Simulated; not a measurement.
Input:

CeO:
Space group Fm-3m (No. 225); a = b = c = 4.968 Å, α = β = γ = 90.00°

```json
[
 {"atom": "Ce", "site": "4a", "symmetry": "m-3m", "x": "0.0000", "y": "0.0000", "z": "0.0000"},
 {"atom": "O", "site": "4b", "symmetry": "m-3m", "x": "0.5000", "y": "0.5000", "z": "0.5000"}
]
```
(The calculation used a cell of 2 atoms; values per cell refer to that cell.)

This is the r²SCAN-relaxed structure.

All from plane-wave PAW r²SCAN, unless another level is named. Estimate the Poisson's ratio of a polycrystal without texture (Hill average).

0.27.

Give the highest zone-centre frequency.

359 cm⁻¹.

The workflow started from a Materials Project entry (that database holds measured and hypothetical structures alike); the Crystallography Open Database copy checked does not list it. Whether it is the stable phase at ambient conditions was not checked. Symmetry was held in the r²SCAN relaxation; of distortions, only those at the zone centre were tested. No spin polarisation was allowed. The 4f shell is in the valence. No Hubbard U is applied. Without spin polarisation and U, an open-shell compound can come out a false metal. As this level gives no gap, phonon frequencies hold no LO–TO term and depend on the k-mesh and smearing (Fermi–Dirac, 0.1 eV here). Spin–orbit coupling is left out wherever it is not named.

Potentials: the later of the program's two PAW sets.
